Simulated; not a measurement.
Formation energies at 0 K from plane-wave PAW r²SCAN, against the elements in the same set-up, with no fitted corrections:

```json
[
 {"phase": "Ag3Au, Cu3Au type", "ΔH_f (eV/atom)": "-0.059"},
 {"phase": "AgAu3, Cu3Au type", "ΔH_f (eV/atom)": "-0.059"},
 {"phase": "AgAu, R-3m (Ag on 3a, Au on 3b)", "ΔH_f (eV/atom)": "-0.059"}
]
```

**Question.** Is AgAu, R-3m (Ag on 3a, Au on 3b) stable against these phases and the elements?

**Answer.** The lowest competing mixture is 0.50 AgAu3 + 0.50 Ag3Au (fractions of atoms) at -0.059 eV/atom, the same as AgAu itself to the digits shown. It is stable against the elements, but this tie can't tell whether it lies on the hull or just above it. The full set behind this holds at least three quarters of the ordered compounds of these elements in the selection from the Crystallography Open Database that was checked; others could change the result.

Standing as an ambient phase not checked: AgAu, R-3m (Ag on 3a, Au on 3b); Ag3Au, Cu3Au type; AgAu3, Cu3Au type. All three are ordered models: real Ag–Au alloys are disordered fcc solid solutions. All cells were relaxed under the symmetry of their starts (and spin orders); stability against distortions was not tested throughout. Rows with no word on spin ran without spin polarisation. Spin–orbit coupling is left out wherever it is not named.

Potentials: the later of the program's two PAW sets.

Formation energies count from the lowest solids of the elements computed at the same level, not from gases.
